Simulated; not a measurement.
LuBe3: balancing the decomposition

Method: DFT PBE, scalar-relativistic, plane waves, PAW. Settings: cutoff 420 eV, Γ-centred meshes spaced at most about 0.3 Å⁻¹, and about 0.25 Å⁻¹ or finer for metals (2π included), Gaussian smearing. No spin polarisation.

Formation energies are uncorrected and refer to the elements' standard structures at the same level.

These are static total energies at zero pressure.

A trial structure of LuBe3 (reached from: random cell; relaxed: space group Pm-3m (No. 221), a = 3.838 Å) has a formation energy of 0.416 eV/atom. At its composition the lowest mixture among the elements and 1 reference phase computed alike (others may be missing) consists of these:

| phase | source | ΔE_f (eV/atom) |
| --- | --- | --- |
| Lu (solid) | element | 0.000 |
| LuBe13 (Fm-3c) | Materials Project | -0.177 |

Problem. Write the balanced decomposition and find its energy per atom, per formula unit and per mole of formula units.

Solution. Balancing Lu and Be gives 13 LuBe3 → 10 Lu + 3 LuBe13. The left side holds 52 atoms, and the products take 10/52 (Lu) and 42/52 (LuBe13) of them. The mixture therefore lies at 10/52 × (0.000) + 42/52 × (-0.177) = -0.143 eV/atom. The reaction energy is -0.143 − (0.416) = -0.559 eV/atom. Times 4 atoms that is -2.236 eV per LuBe3, and times 96.485 it is -216 kJ per mole of LuBe3. Decomposition is downhill, so the trial structure is unstable against this mixture.
